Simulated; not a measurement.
As:
```xyz
4
Lattice="4.5464 0.0000 0.0000 -2.2732 3.9373 0.0000 0.0000 0.0000 5.6515" Properties=species:S:1:pos:R:3 pbc="T T T"
As     0.0000     2.6249     0.1802
As     2.2732     1.3124     3.0060
As     2.2732     1.3124     5.4713
As     0.0000     2.6249     2.6455
```

Relaxed with PBEsol.

Question: Decompose the optical modes at the zone centre into irreducible representations, and say which are infrared and Raman allowed.

Answer: Point group 6/mmm: Γ_opt = A1g + B1g + B2u + E1g + E2g + E2u. Infrared: none. Raman: A1g, E1g, E2g.

Question: Assign frequencies (DFPT, PBEsol in a plane-wave PAW code).

Answer: E2u 43, E2g 65, B1g 126, E1g 171, A1g 212, B2u 225 cm⁻¹.

Subscripts of B labels follow the axes of the standard setting.

Space group P6_3/mmc. The cell is a constructed one: a structure type filled with these elements; neither database checked (COD, Materials Project) lists it. It is not the phase usual at ambient conditions (space group No. 166). The PBEsol relaxation kept the symmetry of its start. At this level the phase is mechanically unstable. As this level gives no gap, phonon frequencies hold no LO–TO term and depend on the k-mesh and smearing (Fermi–Dirac, 0.1 eV here).

Potentials: the earlier of the program's two PAW sets. The files were generated under PBE; for other functionals the program regenerates the frozen cores, and for LDA and PBEsol the local potential too.
